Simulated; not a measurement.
WN:
```
WN
1.0
    0.00000     2.16618     2.16618
    2.16618     0.00000     2.16618
    2.16618     2.16618     0.00000
N W
1 1
Cartesian
  0.00000   0.00000   0.00000
  2.16618   2.16618   2.16618
```

Relaxed with r²SCAN. Special points in fractions of this cell's reciprocal vectors: Γ (0.000, 0.000, 0.000); X (0.500, 0.000, 0.500); U (0.625, 0.250, 0.625); K (0.375, 0.375, 0.750); L (0.500, 0.500, 0.500); W (0.500, 0.250, 0.750).

Q: List the band energies nearest the Fermi level at these points for r²SCAN (plane waves, PAW).

A: In eV from the Fermi level; about four levels below and three above (degenerate sets whole), none deeper than 8.9 eV; … stands for higher levels left out; points with the same levels are listed once.

```tsv
k	below	above
Γ	-4.37 -4.37 -4.37 -3.28 -3.28 -3.28	…
X	-7.63 -6.47 -5.35 -5.35	0.85 2.02 2.02
U	-8.70 -7.81 -7.10 -3.07	1.14 1.45 3.64
L	-8.60 -8.60	0.58 0.58 1.15
W	-7.79 -7.79 -1.01 -1.01	2.03 3.08 …
```

Space group Fm-3m (rock salt). A made-up cell: these elements were put on the sites of a structure type; the Crystallography Open Database files this formula in space group No. 225, but the cells were not matched. Whether it is the stable phase at ambient conditions was not checked. The cell was relaxed with r²SCAN under the symmetry of its start. At this level the phase is mechanically unstable. The run is not spin-polarised. Its formation energy is positive at this level, so the cell may be metastable or incomplete. With an odd number of electrons in the cell and no spin polarisation, the count alone makes it a metal. Scalar-relativistic: spin–orbit coupling is off unless named, which matters more the heavier the elements.

Potentials: the later of the program's two PAW sets.
